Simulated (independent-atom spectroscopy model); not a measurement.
# Ba₇Al₁₃: photoelectron survey

Material: Ba₇Al₁₃, density 3.957 g/cm³ (from a DFT-relaxed cell). Peak areas are calculated for a homogeneous solid (computed cross sections, dipole angular factors, TPP-2M paths, tabulated binding energies of the elements, no chemical shifts). The TPP-2M gap parameter is set to 0, which shortens the paths if the solid is an insulator. At this photon energy non-dipole terms are ignored and TPP-2M is extrapolated. Listed are full shells bound by more than 14 eV, with kinetic energy above 150 eV and area above 1 % of the strongest (a doublet is listed only if both partners pass the cuts on binding and kinetic energy, and then whole if its stronger partner passes 1 %); Auger lines and the 2s levels of N, O and F are left out, and shallow levels are bands in real solids.

Conditions: photon energy 5414.7 eV, 90° between source and analyser.

```
binding energy (eV)  assignment  relative intensity
               14.8    Ba 5p3/2                 3.5
               17.0    Ba 5p1/2                 2.0
               30.3       Ba 5s                 2.7
               72.6       Al 2p                 1.1
               89.9    Ba 4d5/2                 9.6
               92.6    Ba 4d3/2                 7.0
              117.8       Al 2s                 7.4
              178.6    Ba 4p3/2                23.7
              192.0    Ba 4p1/2                13.1
              253.5       Ba 4s                14.9
              780.5    Ba 3d5/2                49.7
              795.7    Ba 3d3/2                36.1
             1063.0    Ba 3p3/2               100.0
             1137.0    Ba 3p1/2                54.0
             1293.0       Ba 3s                52.6
             1559.0       Al 1s                95.6
```

Question: How do the shares of the listed intensity compare with the atomic fractions?

Answer: Ba: 78.0 % of the intensity, 35.0 % of the atoms; Al: 22.0 % of the intensity, 65.0 % of the atoms. Subshell cross sections and mean free paths differ from peak to peak.
